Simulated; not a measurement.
Formation energies at 0 K from PBE in a plane-wave PAW code, against the elements in the same set-up, with no fitted corrections:

```csv
phase,ΔH_f (eV/atom)
"LiIn, Fd-3m (In on 8a, Li on 8b)",-0.269
"Li3In2, R-3m (Li on 3a, Li on 6c, In on 6c)",-0.307
"LiIn3, Cu3Au type",-0.149
```

Is Li2In, Cmcm (Li on 4c, Li on 4c, In on 4c) stable against these phases and the elements? Estimate its formation energy too.

Its ΔH_f is -0.298 eV/atom. The lowest competing mixture is 0.83 Li3In2 + 0.17 Li (fractions of atoms) at -0.256 eV/atom, so it lies 41 meV/atom below it and is stable within this set. The full set behind this holds at least three quarters of the ordered compounds of these elements in the selection from the Crystallography Open Database that was checked; others could change the result.

Standing as an ambient phase not checked: Li2In, Cmcm (Li on 4c, Li on 4c, In on 4c); LiIn, Fd-3m (In on 8a, Li on 8b); Li3In2, R-3m (Li on 3a, Li on 6c, In on 6c); LiIn3, Cu3Au type. Perhaps ordered models of mixed-site phases: Li2In, Cmcm (Li on 4c, Li on 4c, In on 4c). All cells were relaxed under the symmetry of their starts (and spin orders); stability against distortions was not tested throughout. Scalar-relativistic: spin–orbit coupling is off unless named, which matters more the heavier the elements.

Potentials: the later of the program's two PAW sets.

Formation energies count from the lowest solids of the elements computed at the same level, not from gases.
